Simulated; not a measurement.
# RaSi (CsCl-type structure)

The computed numbers are results of r²SCAN, scalar-relativistic (no spin polarisation) in a plane-wave PAW code at 600 eV, 8×8×8 k-mesh, Gaussian smearing of 0.05 eV. The datasets are the program's generated set soft_2.

```cif
data_structure
_symmetry_space_group_name_H-M 'Pm-3m'
_symmetry_Int_Tables_number 221
_cell_length_a 4.1376
_cell_length_b 4.1376
_cell_length_c 4.1376
_cell_angle_alpha 90.000
_cell_angle_beta 90.000
_cell_angle_gamma 90.000
_cell_volume 70.83
loop_
_atom_site_label
_atom_site_type_symbol
_atom_site_symmetry_multiplicity
_atom_site_Wyckoff_symbol
_atom_site_fract_x
_atom_site_fract_y
_atom_site_fract_z
_atom_site_occupancy
Ra1 Ra 1 a 0.00000 0.00000 0.00000 1
Si1 Si 1 b 0.50000 0.50000 0.50000 1
```

This is a trial structure made by placing the elements on a prototype's sites, so it needn't be the stable form.

The cell above was scaled in volume, its shape and atoms being fixed by the lattice's symmetry. Energies are counted from the cell above.

The cell is relaxed to zero pressure at this level.

| V (Å³/atom) | ΔE (meV/atom) | P from the stress (GPa) |
| --- | --- | --- |
| 34.000 | 5.81 | 1.32 |
| 34.709 | 1.44 | 0.63 |
| 35.417 | 0.00 | 0.00 |
| 36.125 | 1.27 | -0.58 |
| 36.834 | 5.00 | -1.11 |
| 37.896 | 14.74 | -1.82 |

**Question.** Do the energies and the pressures agree? Compare −ΔE/ΔV between neighbouring points (1 meV/Å³ = 0.1602 GPa) with the mean of their pressures.

**Answer.** 
| interval (Å³/atom) | −ΔE/ΔV (GPa) | mean P (GPa) |
| --- | --- | --- |
| 34.00 to 34.71 | 1.0 | 1.0 |
| 34.71 to 35.42 | 0.3 | 0.3 |
| 35.42 to 36.13 | -0.3 | -0.3 |
| 36.13 to 36.83 | -0.8 | -0.8 |
| 36.83 to 37.90 | -1.5 | -1.5 |
They differ by 0.01 GPa at most.

**Question.** What do the two routes give for V0, B0 and B0′?

**Answer.** A third-order Birch–Murnaghan fit of the energies: V0 = 35.43 Å³/atom, B0 = 30 GPa, B0′ = 3.6. A polynomial of P in ln V, with B = −dP/d ln V at P = 0: V0 = 35.41 Å³/atom, B0 = 30 GPa, B0′ = 3.5.

B0·V0 = 30.4 GPa × 35.43 Å³ = 6.73 eV/atom sets the scale: near the minimum ΔE ≈ ½ B0 V0 x², with x = V/V0 − 1, and a pressure of 0.3 GPa squeezes the volume by about 1 %. At the ends of the curve: x = −4.0 % predicts 5.5 meV/atom and the run gives 5.8; x = +7.0 % predicts 16.3 meV/atom and the run gives 14.7. The lopsidedness is anharmonic: atoms resist being pushed together more than being pulled apart.

For elements this heavy, spin–orbit coupling would shift levels and gaps; it isn't included here. The run is a metal.

Run times: 6 of the runs behind this (r2SCAN single point; inputs of 2 atoms) needed 7.8 to 32 s of wall time each (median 9 s), on 2 threads (processor not recorded). The program was a development build.
